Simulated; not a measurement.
Total density of states per atom from plane-wave PAW r²SCAN+D4, in 0.25 eV bins, energy from the valence-band maximum:

```
E (eV) | states/eV/atom
    -7.85 |  0.00
    -7.60 |  0.00
    -7.35 |  0.00
    -7.10 |  0.00
    -6.85 |  0.00
    -6.60 |  0.00
    -6.35 |  0.00
    -6.10 |  0.00
    -5.85 |  0.00
    -5.60 |  0.00
    -5.35 |  0.00
    -5.10 |  0.00
    -4.85 |  0.00
    -4.60 | ##### 0.55
    -4.35 | ################## 2.13
    -4.10 | ########################## 3.05
    -3.85 | ######################### 2.95
    -3.60 | ############################## 3.47
    -3.35 | ##################### 2.48
    -3.10 | ################ 1.86
    -2.85 | ######################## 2.76
    -2.60 | ######################## 2.81
    -2.35 | #### 0.42
    -2.10 | ######### 1.00
    -1.85 | ####### 0.82
    -1.60 | ########## 1.19
    -1.35 | ######### 1.04
    -1.10 | ########## 1.20
    -0.85 | ########## 1.16
    -0.60 | ########### 1.28
    -0.35 | ########### 1.32
    -0.10 | ##### 0.53
     0.15 |  0.00
     0.40 |  0.00
     0.65 |  0.00
     0.90 |  0.00
     1.15 |  0.00
     1.40 |  0.00
     1.65 |  0.00
     1.90 |  0.00
     2.15 |  0.01
     2.40 |  0.04
     2.65 |  0.06
     2.90 | # 0.09
     3.15 | ## 0.23
     3.40 | ##### 0.57
     3.65 | ##### 0.62
     3.90 | ### 0.32
     4.15 | ### 0.40
     4.40 | ####### 0.77
     4.65 | ####### 0.86
     4.90 | #### 0.51
     5.15 | ####### 0.77
     5.40 | ### 0.39
     5.65 | ## 0.24
     5.90 | # 0.09
     6.15 | ### 0.37
     6.40 | ########## 1.20
     6.65 | ###### 0.68
```

Pick the material that matches.
A. AgI, P6_3mc (Ag on 2a, Ag on 2b, I on 2a, I on 2b)
B. ZnS, rock salt
C. MoSe2, P6_3/mmc (Mo on 2c, Se on 4f)
D. SnS, Pnma (Sn on 4c, S on 4c)

A, AgI, P6_3mc (Ag on 2a, Ag on 2b, I on 2a, I on 2b). Top 1 eV of the valence band: I 5p 70 %, Ag 4d 28 %. Bottom 1 eV of the conduction band: Ag 5s 54 %, I 5p 33 %, I 5s 10 %. Projections are on Löwdin-orthogonalised atomic valence shells; empty p or d shells of many metals are not among them.

The first step of the workflow began from a Materials Project structure, measured or hypothetical. Its sites differ from those of the usual phase in this space group: another stacking or structure type. The r²SCAN+D4 relaxation kept the symmetry of its start; its stability against distortions is not shown here. The run is not spin-polarised. Scalar-relativistic: spin–orbit coupling is off unless named, which matters more the heavier the elements.

Potentials: the earlier of the program's two PAW sets.
